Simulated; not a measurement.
# Two states of TiCl2

```xyz
6
Lattice="6.2162 0.0000 0.0000 0.0000 6.2162 0.0000 0.0000 0.0000 4.0863" Properties=species:S:1:pos:R:3 pbc="T T T"
Ti    0.0000    0.0000    0.0000
Ti    3.1081    3.1081    2.0431
Cl    1.8897    1.8897    0.0000
Cl    4.3265    4.3265    0.0000
Cl    4.9979    1.2184    2.0431
Cl    1.2184    4.9979    2.0431
```

Single point with r2SCAN. Cutoff 500 eV, PAW datasets, 4×4×6 Γ-centred k mesh, fermi-dirac filling (width 0.1 eV).

State A: Ti1 up, Ti2 up (collinear spin). State B: Ti1 up, Ti2 down (collinear spin).

Q: Which state is lower, and how do they differ?

A: State A is lower by 8.4 meV an atom at zero smearing.

| state | free energy (meV/atom) | largest moment in a small sphere (μB) | net moment (μB/cell) | gap on mesh (eV) | pressure (GPa) | largest force (eV/Å) |
| --- | --- | --- | --- | --- | --- | --- |
| A | 0.0 | 1.65 | 4.00 | 0.89 | -5.8 | 0.10 |
| B | 8.4 | 1.62 | 0.00 | 0.97 | -5.6 | 0.11 |

Origin: a known structure type with other elements, at an estimated volume, so it need not be a known compound.

Time and hardware: of two timed runs behind this (inputs of 6 atoms), the shorter took 1.9 min of wall time and the longer 2 min, on one thread (processor not recorded). The program was a development build.
